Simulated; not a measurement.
CeO$_{2}$ (fluorite, space group No. 225) at seven volumes, the unnamed program at the LDA level (PAW), scaled uniformly. One row is withheld.

```json
[
 {"V (Å³/atom)": "11.669", "P (GPa)": "23.89"},
 {"V (Å³/atom)": "12.054", "P (GPa)": "14.61"},
 {"V (Å³/atom)": "12.438", "P (GPa)": "6.72"},
 {"V (Å³/atom)": "12.823", "P (GPa)": "0.00"},
 {"V (Å³/atom)": "13.208", "P (GPa)": "?"},
 {"V (Å³/atom)": "13.592", "P (GPa)": "-10.57"},
 {"V (Å³/atom)": "13.977", "P (GPa)": "-14.68"}
]
```

**Question.** Fit the shown pressures and predict the withheld one.

**Answer.** P = (3/2)B₀(x^(7/2) − x^(5/2))[1 + (3/4)(B′ − 4)(x − 1)] with x = (V₀/V)^(2/3). Least squares on the six rows gives V₀ = 12.823 Å³/atom, B₀ = 206 GPa, B′ = 4.38. At V = 13.208, x = 0.9805 and P = -5.71 GPa. The run itself gave -5.72 GPa.

Space group Fm-3m (fluorite). Symmetry was held in the LDA relaxation; phonons on a q-mesh show no instability. No spin polarisation was allowed. The 4f shell is in the valence. No Hubbard U is applied. Spin–orbit coupling is left out wherever it is not named.

Potentials: the later of the program's two PAW sets.
